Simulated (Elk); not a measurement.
Input and output for TbGd (hcp type): DFT, PBEsol, all-electron APW+lo, Dirac cores, scalar-relativistic bands (Elk 11.2.3 with local patches). This run: atom 1 (Gd) replaced by Tb.

This is a prototype cell at a chosen volume, and whether it is the ground state is a separate question.

Command: `OMP_NUM_THREADS=1 elk` It took 6 min on 1 thread of Arm Neoverse V1 (shared host), peak memory 0.09 GiB.

```
tasks
  0

xctype
  22

rgkmax
  7.0

gmaxvr
  12.0

lmaxapw
  8

lmaxo
  6

lmaxi
  3

nrmtscf
  1.5

nempty
  12

epspot
  1e-06

epsengy
  1e-05

maxscl
  120

lradstp
  4

swidth
  0.003

reducebf
  0.5

spinpol
  .true.

sppath
  './'

avec
  6.81599612307 0.00000000000 0.00000000000
  -3.40799806152 5.90282579467 0.00000000000
  0.00000000000 0.00000000000 11.04191371937

atoms
  2
  'Tb.in'
  1
  0.333333333000 0.666666667000 0.250000000000   0.000 0.000 -0.500
  'Gd.in'
  1
  0.666666667000 0.333333333000 0.750000000000   0.000 0.000 -0.500

ngridk
  8 8 5
```

Muffin-tin radii in the species files: Tb 3.08, Gd 3.08 bohr.

INFO.OUT (atomic units):

```
┌─────────────────────────┐
│ Elk code version 11.2.3 │
└─────────────────────────┘
All units are atomic (Hartree, Bohr, etc.)
┌─────────────────────────────────────────────────┐
│ Ground-state run starting from atomic densities │
└─────────────────────────────────────────────────┘
Lattice vectors :
   6.815996123       0.000000000       0.000000000
  -3.407998062       5.902825795       0.000000000
   0.000000000       0.000000000       11.04191372
Reciprocal lattice vectors :
  0.9218293546      0.5322184260      -0.000000000
   0.000000000       1.064436852       0.000000000
   0.000000000      -0.000000000      0.5690304658
Unit cell volume      :    444.2563564
Brillouin zone volume :   0.5583492725
Muffin-tin inner radius fraction :   0.1000000000E-01
Nuclei treated as point charges
Species : 1 (Tb)
 parameters loaded from : Tb.in
 name : terbium
 nuclear charge    :   -65.00000000
 electronic charge :    65.00000000
 atomic mass :    289703.1725
 muffin-tin radius :    3.080000000
 number of radial points in muffin-tin :   1049
 inner part over the whole radius :   0.9426922879E-02
 number on inner part of muffin-tin    :    757
 approximate nuclear radius :   0.9652345198E-04
 number of mesh points to nuclear radius :    400
 atomic positions (lattice), magnetic fields (Cartesian) :
  1 :   0.00000000  0.00000000  0.00000000    0.00000000  0.00000000 -0.50000000
Species : 2 (Gd)
 parameters loaded from : Gd.in
 name : gadolinium
 nuclear charge    :   -64.00000000
 electronic charge :    64.00000000
 atomic mass :    286649.2145
 muffin-tin radius :    3.080000000
 number of radial points in muffin-tin :   1049
 inner part over the whole radius :   0.9447311398E-02
 number on inner part of muffin-tin    :    757
 approximate nuclear radius :   0.9600684756E-04
 number of mesh points to nuclear radius :    399
 atomic positions (lattice), magnetic fields (Cartesian) :
  1 :   0.33333333  0.66666667  0.50000000    0.00000000  0.00000000 -0.50000000
Total number of atoms per unit cell :    2
Total muffin-tin volume :    244.7770827
 ratio of muffin-tin to unit cell volume :   0.5509816104
Spin treatment :
 spin-polarised
 global magnetic field (Cartesian) :    0.000000000       0.000000000       0.000000000
 collinear magnetisation in z-direction
Number of Bravais lattice symmetries :   24
Number of crystal symmetries         :   12
Crystal has no inversion symmetry
Complex Hermitian eigensolver will be used
k-point grid :      8     8     5
k-point offset :    0.000000000       0.000000000       0.000000000
k-point set is reduced with full crystal symmetry group
Total number of k-points :       45
Muffin-tin radius times maximum |G+k| :    7.000000000
 using average radius
Maximum |G+k| for APW functions       :    2.272727273
Maximum (1/2)|G+k|²                   :    2.582644628
Maximum |G| for potential and density :    12.00000000
Constant for pseudocharge density :    9
 order of it for each species :   16  16
 order of it for pair densities of each species (exact exchange by exxq0 0: 16) :   10  10
Radial integration step length :    4
G-vector grid sizes :     27    27    45
Number of G-vectors :    12901
Maximum angular momentum used for
 APW functions            :    8
 outer part of muffin-tin :    6
 inner part of muffin-tin :    3
Total nuclear charge    :   -129.0000000
Total core charge       :    92.00000000
Total valence charge    :    37.00000000
Total excess charge     :    0.000000000
Total electronic charge :    129.0000000
Effective Wigner radius, rₛ :   0.9368105586
Number of empty states         :     24
Total number of valence states :     86
Total number of core states    :     92
Third-order local-orbitals added for an l without core states : T
Total number of local-orbitals :     68
Exchange-correlation functional :     22     0     0
 PBEsol, Phys. Rev. Lett. 100, 136406 (2008)
 gradient requirement :    1
 generalised gradient approximation (GGA)
Smearing type :    3
 Fermi-Dirac
Smearing width :   0.3000000000E-02
Effective electronic temperature (K) :    947.3250744
Mixing type :    3
 Broyden mixing, J. Phys. A: Math. Gen. 17, L317 (1984)
Kohn-Sham potential initialised from atomic data
┌──────────────────────────────┐
│ Self-consistent loop started │
└──────────────────────────────┘
┌─────────────────┐
│ Loop number : 1 │
└─────────────────┘
Energies :
 Fermi                       :     0.13453091587938
 sum of occupied eigenvalues :     -14156.788936013
 electron kinetic            :      25069.643242803
 core electron kinetic       :      24647.399873564
 Coulomb                     :     -47513.990439223
 Coulomb potential           :     -38560.289759674
 nuclear-nuclear             :     -1984.0165350399
 electron-nuclear            :     -52541.129438892
 Hartree                     :      7011.1555347081
 Madelung                    :     -28233.845559387
 xc potential                :     -666.06820581564
 xc effective B-field        :    -0.10439435139168E-01
 external B-field            :      0.0000000000000
 exchange                    :     -489.48637383031
 correlation                 :     -8.3311156626310
 electron entropic           :    -0.49912404501335E-02
 total energy                :     -22942.169677154
 (external B-field energy excluded from total)
Density of states at Fermi energy :    153.7507052
 (states/Hartree/unit cell)
Estimated indirect band gap :   0.4802149866E-03
 from k-point 8 to k-point 14
Estimated direct band gap   :   0.1464326871E-02
 at k-point 8
Charges :
 core                        :    92.00000000
 valence                     :    37.00000000
 interstitial                :    3.390115452
 muffin-tins (core leakage)
  species : 1 (Tb)
   atom 1                    :    55.67912436     (  0.3790789975E-06)
[... lines left out ...]
 (states/Hartree/unit cell)
Estimated indirect band gap :   0.6885831741E-03
 from k-point 10 to k-point 9
Estimated direct band gap   :   0.2297452418E-02
 at k-point 9
Charges :
 core                        :    92.00000000
 valence                     :    37.00000000
 interstitial                :    3.474607053
 muffin-tins (core leakage)
  species : 1 (Tb)
   atom 1                    :    62.47691748     (  0.2629958828E-06)
  species : 2 (Gd)
   atom 1                    :    63.04847547     (  0.7223545069E-06)
 total in muffin-tins        :    125.5253929
 total calculated charge     :    128.9993393
 total charge                :    129.0000000
 error                       :   0.6606761596E-03
Moments :
 interstitial                :   0.3735768698
 muffin-tins
  species : 1 (Tb)
   atom 1                    :    7.124039875
  species : 2 (Gd)
   atom 1                    :    6.988792678
 total in muffin-tins        :    14.11283255
 total moment                :    14.48640942
RMS change in Kohn-Sham potential (target) :    3.753942388     (  0.1000000000E-05)
Absolute change in total energy (target)   :    45.55337165     (  0.1000000000E-04)
[... loops left out ...]
┌──────────────────┐
│ Loop number : 92 │
└──────────────────┘
Energies :
 Fermi                       :     0.19566425458081
 sum of occupied eigenvalues :     -14158.669736659
 electron kinetic            :      25107.615057172
 core electron kinetic       :      24651.086043848
 Coulomb                     :     -47599.581218671
 Coulomb potential           :     -38608.268521374
 nuclear-nuclear             :     -1984.0165350399
 electron-nuclear            :     -52664.001325675
 Hartree                     :      7048.4366420433
 Madelung                    :     -28295.446957985
 xc potential                :     -656.90711455823
 xc effective B-field        :     -1.1091605123334
 external B-field            :      0.0000000000000
 exchange                    :     -491.62016521822
 correlation                 :     -8.2913719536382
 electron entropic           :    -0.86900860333576E-02
 total energy                :     -22991.886388757
 (external B-field energy excluded from total)
Density of states at Fermi energy :    286.5189702
 (states/Hartree/unit cell)
Estimated indirect band gap :   0.4416132851E-03
 from k-point 41 to k-point 10
Estimated direct band gap   :   0.2350977582E-02
 at k-point 34
Charges :
 core                        :    92.00000000
 valence                     :    37.00000000
 interstitial                :    2.850136716
 muffin-tins (core leakage)
  species : 1 (Tb)
   atom 1                    :    63.59133170     (  0.2985172642E-07)
  species : 2 (Gd)
   atom 1                    :    62.55853158     (  0.6171137770E-06)
 total in muffin-tins        :    126.1498633
 total calculated charge     :    128.9995883
 total charge                :    129.0000000
 error                       :   0.4116660540E-03
Moments :
 interstitial                :  -0.1174263238
 muffin-tins
  species : 1 (Tb)
   atom 1                    :    5.918206920
  species : 2 (Gd)
   atom 1                    :   -7.184763705
 total in muffin-tins        :   -1.266556785
 total moment                :   -1.383983109
RMS change in Kohn-Sham potential (target) :   0.3363914560E-06 (  0.1000000000E-05)
Absolute change in total energy (target)   :   0.2347052941E-05 (  0.1000000000E-04)
Convergence targets achieved
┌──────────────────┐
│ Loop number : 93 │
└──────────────────┘
Energies :
 Fermi                       :     0.19566425651165
 sum of occupied eigenvalues :     -14158.669736003
 electron kinetic            :      25107.615051131
 core electron kinetic       :      24651.086044187
 Coulomb                     :     -47599.581212261
 Coulomb potential           :     -38608.268532118
 nuclear-nuclear             :     -1984.0165350399
 electron-nuclear            :     -52664.001302286
 Hartree                     :      7048.4366250652
 Madelung                    :     -28295.446946202
 xc potential                :     -656.90709683319
 xc effective B-field        :     -1.1091606798044
 external B-field            :      0.0000000000000
 exchange                    :     -491.62016485886
 correlation                 :     -8.2913719348051
 electron entropic           :    -0.86900612833765E-02
 total energy                :     -22991.886387985
 (external B-field energy excluded from total)
Density of states at Fermi energy :    286.5181937
 (states/Hartree/unit cell)
Estimated indirect band gap :   0.4415867343E-03
 from k-point 41 to k-point 10
Estimated direct band gap   :   0.2350978246E-02
 at k-point 34
Charges :
 core                        :    92.00000000
 valence                     :    37.00000000
 interstitial                :    2.850136812
 muffin-tins (core leakage)
  species : 1 (Tb)
   atom 1                    :    63.59133124     (  0.2984985770E-07)
  species : 2 (Gd)
   atom 1                    :    62.55853194     (  0.6171140683E-06)
 total in muffin-tins        :    126.1498632
 total calculated charge     :    128.9995883
 total charge                :    129.0000000
 error                       :   0.4116662008E-03
Moments :
 interstitial                :  -0.1174251939
 muffin-tins
  species : 1 (Tb)
   atom 1                    :    5.918208857
  species : 2 (Gd)
   atom 1                    :   -7.184763540
 total in muffin-tins        :   -1.266554683
 total moment                :   -1.383979877
┌──────────────────────────────┐
│ Self-consistent loop stopped │
└──────────────────────────────┘
Wrote STATE.OUT
```

EVALCORE.OUT:

```
Species :    1 (Tb), atom :    1
 n =  1, l =  0, k =  1 :   -1902.844328    
 n =  2, l =  0, k =  1 :   -315.1085284    
 n =  2, l =  1, k =  1 :   -299.4464480    
 n =  2, l =  1, k =  2 :   -272.0264746    
 n =  3, l =  0, k =  1 :   -69.73930738    
 n =  3, l =  1, k =  1 :   -62.93076269    
 n =  3, l =  1, k =  2 :   -57.27148781    
 n =  3, l =  2, k =  2 :   -45.53929573    
 n =  3, l =  2, k =  3 :   -44.30439061    
 n =  4, l =  0, k =  1 :   -13.63903269    
 n =  4, l =  1, k =  1 :   -10.97145358    
 n =  4, l =  1, k =  2 :   -9.705455597    
 n =  4, l =  2, k =  2 :   -5.311297869    
 n =  4, l =  2, k =  3 :   -5.081978063    
Species :    2 (Gd), atom :    1
 n =  1, l =  0, k =  1 :   -1838.189619    
 n =  2, l =  0, k =  1 :   -302.9990282    
 n =  2, l =  1, k =  1 :   -287.7028665    
 n =  2, l =  1, k =  2 :   -262.1450035    
 n =  3, l =  0, k =  1 :   -66.81274549    
 n =  3, l =  1, k =  1 :   -60.18509507    
 n =  3, l =  1, k =  2 :   -54.94281882    
 n =  3, l =  2, k =  2 :   -43.49547786    
 n =  3, l =  2, k =  3 :   -42.35295140    
 n =  4, l =  0, k =  1 :   -13.08793856    
 n =  4, l =  1, k =  1 :   -10.50887954    
 n =  4, l =  1, k =  2 :   -9.340294985    
 n =  4, l =  2, k =  2 :   -5.091738407    
 n =  4, l =  2, k =  3 :   -4.880580819
```

The open f shell is treated without a Hubbard term, so these are results of the method, and the state needn't be the lowest. Spin–orbit coupling is left out of the bands (the Dirac cores keep it), which matters for the heavy atoms. Elk's basis wasn't converged run by run.
